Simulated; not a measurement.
Task: Each is relaxed and computed with PBE (plane waves, PAW). Which is the only metal?
A) CoLi7Nb7O24Ti, P1 (Pearson symbol aP40)
B) BN, rock salt
C) TiO2, anatase
D) TiB2, P4/mmm (B on 2f, Ti on 1b)

Result: D, TiB2, P4/mmm (B on 2f, Ti on 1b). TiB2: metal; CoLi7Nb7O24Ti: gap 0.59 eV; TiO2: gap 2.12 eV (indirect); BN: gap 1.13 eV (indirect). Spin orders computed, not proven ground states: CoLi7Nb7O24Ti, P1 (Pearson symbol aP40) ferromagnetic. Constructed cells (a structure type filled with these elements, in neither database checked): TiB2, P4/mmm (B on 2f, Ti on 1b); BN, rock salt. Typed or built starts, not in the databases checked: CoLi7Nb7O24Ti, P1 (Pearson symbol aP40). Not the usual ambient phase: TiB2, P4/mmm (B on 2f, Ti on 1b); BN, rock salt. Unstable at this level: BN, rock salt. All cells were relaxed under the symmetry of their starts (and spin orders); stability against distortions was not tested throughout. Rows with no word on spin ran without spin polarisation. No Hubbard U is applied. Scalar-relativistic: spin–orbit coupling is off unless named, which matters more the heavier the elements.

Potentials: the later of the program's two PAW sets.
